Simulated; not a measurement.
**NaHg3 under strains and displacements**

Method: DFT PBEsol, scalar-relativistic, plane waves, PAW.

Settings: cutoff 420 eV, Γ-centred mesh 10×10×10 on the computed 4-atom cell, Gaussian smearing of 0.10 eV; no spin polarisation.

Reference cell:

```yaml
crystal:
  lattice:
    - [0.00000, 3.66108, 3.66108]
    - [3.66108, 0.00000, 3.66108]
    - [3.66108, 3.66108, 0.00000]
  atoms:
    - { symbol: Na, position: [0.00000, 0.00000, 0.00000] }
    - { symbol: Hg, position: [0.25000, 0.25000, 0.25000] }
    - { symbol: Hg, position: [0.75000, 0.75000, 0.75000] }
    - { symbol: Hg, position: [0.50000, 0.50000, 0.50000] }
```

Each variant moves atoms of this cell by the vectors given, if any (Å), and then applies a symmetric strain (tensor components, Cartesian axes). The reference cell isn't relaxed at this level. Energies are per atom at zero smearing, counted from the lowest variant. Pressure is positive in compression.

1. strain (xx yy zz yz xz xy, %) 0.20 0.20 0.20 0.00 0.00 0.00
2. strain (xx yy zz yz xz xy, %) 2.84 2.84 2.84 0.00 0.00 0.00
3. strain (xx yy zz yz xz xy, %) 1.08 1.08 1.08 0.00 0.00 0.00

| result | ΔE (meV/atom) | P (GPa) |
| --- | --- | --- |
| A | 8.0 | -2.21 |
| B | 0.0 | -1.73 |
| C | 30.2 | -2.97 |

Which variant gave which result?

A is 3, B is 1, C is 2. The pressure falls as the cell grows: from the smallest volume to the largest the variants are 1, 3, 2.

Spin–orbit coupling is left out, which can shift energies with elements as heavy as these.

Run times: 3 timed runs behind this (PBEsol single point; inputs of 4 atoms) took 14 to 20 s of wall time each, on one thread (processor not recorded). Launch command: `dft run input.yaml --threads 1 --pin off --max-ram 1331MiB --backend cpu --events-out ev --progress --plain --runs-dir out`. The program was a development build.
